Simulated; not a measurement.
Property card for Sn

Sn in space group Im-3m (No. 229; Sn on 12d), a = b = c = 8.0676 Å, α = β = γ = 90.00°; the cell used has 6 atoms.

Space group Im-3m (No. 229); conventional cell a = b = c = 8.068 Å, α = β = γ = 90.00°.

Method: plane-wave PAW PBEsol. Structure relaxed to zero pressure with the same functional. Other levels are named where they apply.

### Cell and energy

```yaml
volume_per_atom: 43.76 Å³
density: 4.50 g/cm³
```

### Electronic structure

```yaml
electronic_character: no gap, with almost no states at the Fermi level (zero-gap or semimetallic)
Density of states at the Fermi level: 0.00 states/eV per atom (mean over ±0.08 eV)
Gap with spin–orbit coupling: none (metallic)
```

### Mechanics

```yaml
Bulk modulus (Birch–Murnaghan fit): 31.6 GPa
Pressure derivative B′: 4.8
Elastic constants (relaxed ions, GPa): C11 = 52.2, C12 = 21.4, C44 = 11.6
mechanical_stability: stable (all eigenvalues of C positive)
hill_bulk_and_shear_moduli: 31.6 and 13.0 GPa
Young's modulus: 34.2 GPa
Poisson's ratio: 0.32
debye_temperature_from_the_elastic_constants: 160 K
```

The start of the workflow was typed in or built on a structure type; the Crystallography Open Database copy checked does not list it. It is not the phase usual at ambient conditions (space group No. 141). The cell was relaxed with PBEsol under the symmetry of its start; whether a distortion lowers the energy is not shown. The volume moved by 32 % from the start of the relaxation. As this level gives no gap, shear constants depend on the k-mesh and smearing (Fermi–Dirac, 0.1 eV here). Scalar-relativistic: spin–orbit coupling is off unless named, which matters more the heavier the elements.

Potentials: the earlier of the program's two PAW sets. The files were generated under PBE; for other functionals the program regenerates the frozen cores, and for LDA and PBEsol the local potential too.
